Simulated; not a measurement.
WS$_{2}$:
```xyz
6
Lattice="3.2002 0.0000 0.0000 0.0000 5.7205 0.0000 0.0000 0.0000 33.0000" Properties=species:S:1:pos:R:3 pbc="T T F"
W      2.4001     1.1366    16.5713
W      0.8000     4.5839    16.4287
S      0.8000     0.4840    18.2443
S      2.4001     3.3173    17.8294
S      2.4001     5.2364    14.7557
S      0.8000     2.4032    15.1706
```
Free-standing layer in the xy plane with vacuum along z and no interaction between images.

Relaxed with PBE.

### Question
All from PBE (plane waves, PAW), unless another level is named. Give the electronic character.

### Answer
metallic.

### Question
Predict the work function.

### Answer
5.64 eV.

Space group P2_1/m (1T′-type). The layer was typed in or built on a layer type; whether it exists free-standing was not checked. The PBE relaxation kept the symmetry of its start; its stability against distortions is not shown here. The run is not spin-polarised. Spin–orbit coupling is left out of these values. It can lift the crossing of valence and conduction bands in 1T′ layers, but a PBE run with it on the same structure (14 × 8 k-mesh) still found no gap.

Potentials: the later of the program's two PAW sets.
